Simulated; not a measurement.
# ZrS: a vibration from a frozen displacement

These are results of DFT PBE, scalar-relativistic, plane waves, PAW, not measurements. Settings: plane waves to 420 eV, k-mesh 16×16×16 (Γ-centred), Gaussian smearing 0.15 eV. No spin polarisation. Energies are free energies at this smearing, counted from the undisturbed cell; pressure is positive in compression.

Reference structure (as given, not relaxed at this level; it stands at -1.6 GPa, and it needn't be the usual structure):

```
Zr S
1.0
     0.00000    2.62500    2.62500
     2.62500    0.00000    2.62500
     2.62500    2.62500    0.00000
Zr S
1 1
Direct
  0.00000 0.00000 0.00000
  0.50000 0.50000 0.50000
```

Every Zr atom is moved by x along the Cartesian unit vector (0.707, -0.707, 0.000); the cell and all other atoms stay fixed. The cell's volume is 36.18 Å³; the moved atoms weigh 91.224 u together and the others 32.060 u.

```csv
x (Å),ΔE (meV/cell),total force on the moved atoms along the move (eV/Å),pressure (GPa)
-0.2000,99.72,1.0824,0.7046
-0.1000,23.09,0.4763,-1.0598
0.0000,0.00,0.0000,-1.6457
0.0500,5.64,-0.2273,-1.4991
0.1500,53.88,-0.7601,-0.3231
```

Q: What frequency belongs to this motion?

A: In every cell the moved atoms swing against the rest, so the mass is μ = m₁m₂/(m₁ + m₂) = 23.723 u, and ν̃ = 521.5 cm⁻¹ × √(|k|/μ) = 230 cm⁻¹, at this cell's pressure of -1.6 GPa. To first order in x, and within 1 %, the force on every atom lies along the move and, within each of the two groups, in proportion to the atom's mass, so this is itself a mode at the zone centre of this cell.

Q: How far does the harmonic law reach?

A: At x = -0.200 Å, kx²/2 = 92.36 meV against the computed 99.72 meV (+8.0 %): the well is still close to harmonic there.

In a metal these slopes depend on the k mesh and the smearing.

Timing: 5 of the runs behind this (PBE single point; inputs of 2 atoms) took 2.8 to 22 s of wall time each (median 18 s), on one thread (processor not recorded). The program was a development build.
